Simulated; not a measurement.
Consider the following.

LiF:
Space group P6₃mc (No. 186); a = b = 3.030 Å, c = 4.656 Å, α = β = 90.00°, γ = 120.00°

| atom | site | symmetry | x | y | z |
|---|---|---|---|---|---|
| Li | 2b | 3m. | 0.3333 | 0.6667 | 0.3840 |
| F | 2b | 3m. | 0.6667 | 0.3333 | 0.4910 |

This is the LDA-relaxed structure.

Problem. All from LDA in a plane-wave PAW code, unless another level is named. Give the Born charges (a third of the trace).

Solution. Li +0.98, F -0.98 e.

Problem. What about the static dielectric constant ε0 (ions relaxed, cell fixed)?

Solution. 3.91 (xx = yy), 4.70 (zz).

Problem. Give the electronic dielectric constant ε∞ (DFPT).

Solution. 1.94 (xx = yy), 1.95 (zz).

Problem. And the largest static χ(2) component?

Solution. 1.1 pm/V.

Space group P6_3mc (wurtzite). The workflow started from a Materials Project entry (that database holds measured and hypothetical structures alike); the Crystallography Open Database copy checked does not list it. It is not the phase usual at ambient conditions (space group No. 225). The LDA relaxation kept the symmetry of its start; phonons on a q-mesh show no instability.

Potentials: the later of the program's two PAW sets.
